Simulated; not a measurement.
Bi2TeO2:
```xyz
5
Lattice="-1.9835 1.9835 6.3134 1.9835 -1.9835 6.3134 1.9835 1.9835 -6.3134" Properties=species:S:1:pos:R:3 pbc="T T T"
Bi     0.0000     0.0000     4.3883
Bi     0.0000     0.0000     8.2385
O      0.0000     1.9835     3.1567
O      1.9835     0.0000     3.1567
Te     0.0000     0.0000     0.0000
```

Relaxed with PBEsol. Special points in fractions of this cell's reciprocal vectors: Γ (0.000, 0.000, 0.000); X (0.000, 0.000, 0.500); P (0.250, 0.250, 0.250); N (0.000, 0.500, 0.000); M (0.500, 0.500, -0.500); S (0.275, 0.725, -0.275); S0 (-0.275, 0.275, 0.275); R (-0.049, 0.049, 0.500); G (0.500, 0.500, -0.049).

Problem. List the band energies nearest the Fermi level at these points for DFT-PBEsol with PAW potentials.

Solution. In eV from the Fermi level; about four levels below and three above (degenerate sets whole), none deeper than 8.9 eV; points with the same levels are listed once.

```json
[
 {"k": "Γ", "below": "-2.06 -1.30 -1.30 -0.18", "above": "3.57 3.95 3.95"},
 {"k": "X", "below": "-2.59 -2.58 -2.57 -1.32 -0.14", "above": "2.23 2.53 3.13"},
 {"k": "P", "below": "-3.32 -3.32 -2.59 -2.59 -1.41", "above": "0.93 0.93 2.30"},
 {"k": "N", "below": "-3.21 -1.74 -1.11 -0.02", "above": "2.15 2.70 3.19"},
 {"k": "M", "below": "-2.81 -1.24 -0.81 -0.81", "above": "0.49 1.98 2.01 2.01"},
 {"k": "S", "below": "-3.48 -1.76 -1.10 -0.02", "above": "2.21 2.85 3.22"},
 {"k": "R", "below": "-2.64 -2.60 -2.54 -1.62", "above": "0.26 2.21 2.53"}
]
```

Space group I4/mmm. The start of the workflow was typed in or built on a structure type; neither database checked (COD, Materials Project) lists it. Whether it is the stable phase at ambient conditions was not checked. Symmetry was held in the PBEsol relaxation; whether a distortion lowers the energy is not shown. A small band overlap can be real or an error of a semilocal functional. The Fermi level of a semimetal is unsure by some 0.05 eV on such meshes. Spin–orbit coupling is left out wherever it is not named.

Potentials: the earlier of the program's two PAW sets. The files were generated under PBE; for other functionals the program regenerates the frozen cores, and for LDA and PBEsol the local potential too.
